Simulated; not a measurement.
A structure of CdTe relaxed with PBEsol (plane waves to 420 eV, PAW, scalar-relativistic); single points at other levels follow on the same geometry (PAW; HSE06 at 420 eV on a 6×6×2 k-mesh; no spin-orbit coupling). Space group P6₃mc (No. 186).

```cif
data_Cd4Te4
_chemical_formula_sum 'Cd4 Te4'
_space_group_name_H-M_alt 'P63mc'
_space_group_IT_number 186
_space_group_name_Hall 'P 6c -2c'
_cell_length_a 4.58539
_cell_length_b 4.58539
_cell_length_c 15.00956
_cell_angle_alpha 90.000
_cell_angle_beta 90.000
_cell_angle_gamma 120.000
loop_
_atom_site_label
_atom_site_type_symbol
_atom_site_symmetry_multiplicity
_atom_site_Wyckoff_symbol
_atom_site_fract_x
_atom_site_fract_y
_atom_site_fract_z
_atom_site_occupancy
Cd1 Cd 2 a 0.00000 0.00000 0.00003 1
Cd2 Cd 2 b 0.33333 0.66667 0.25015 1
Te1 Te 2 a 0.00000 0.00000 0.31292 1
Te2 Te 2 b 0.33333 0.66667 0.06253 1
```

```tsv
level	gap (eV)	kind	conduction minimum
PBEsol	0.67	direct	Γ
HSE06	?	–	?
```

Task: Fill in the missing entries.

Result: 
- HSE06, gap (eV): 1.64
- HSE06, conduction minimum: Γ

No spin polarisation in the result.

The run could not lose the symmetry of its start.

The first start was generated by placing the elements on the sites of a structure type. Materials Project lists a structure of CdTe in the same space group, P6₃mc (No. 186); the sites were not compared with it, nor with measured phases. Known forms of CdTe include space group No. 216.
